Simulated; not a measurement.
A starting guess for ReSe2:

```
CELL_PARAMETERS angstrom
      1.67906     0.96941     6.50108
     -1.67906     0.96941     6.50108
      0.00000    -1.93881     6.50108
ATOMIC_POSITIONS crystal
  Re 0.00000 0.00000 0.00000
  Se 0.24770 0.24770 0.24770
  Se 0.41900 0.41900 0.41900
```

**Question.** What pressure and largest force component does DFT-PBE with PAW potentials find here?

**Answer.** -3.1 GPa and 0.49 eV/Å.

**Question.** Cell and atoms are relaxed under the start's symmetry. What changes?

**Answer.** The volume grows by 0.1 % and the energy changes by -12 meV/atom; space group R3m. Structure at the end of this first relaxation, on a coarse k-mesh:
```
CELL_PARAMETERS angstrom
      1.63467     0.94378     6.86420
     -1.63467     0.94378     6.86420
      0.00000    -1.88755     6.86420
ATOMIC_POSITIONS crystal
  Re 0.99995 0.99995 0.99995
  Se 0.25086 0.25086 0.25086
  Se 0.41589 0.41589 0.41589
```

The cell is a constructed one: a structure type filled with these elements; neither database checked (COD, Materials Project) lists it. COD files the formula under space group No. 2, so this cell is another polymorph or a model. Its standing as an ambient phase is unchecked. Symmetry was held in the PBE relaxation; whether a distortion lowers the energy is not shown. No spin polarisation was allowed. A crystal of weakly bound layers computed without a dispersion correction: the cell and the soft elastic constants depend strongly on that. Spin–orbit coupling is left out wherever it is not named.

Potentials: the later of the program's two PAW sets.
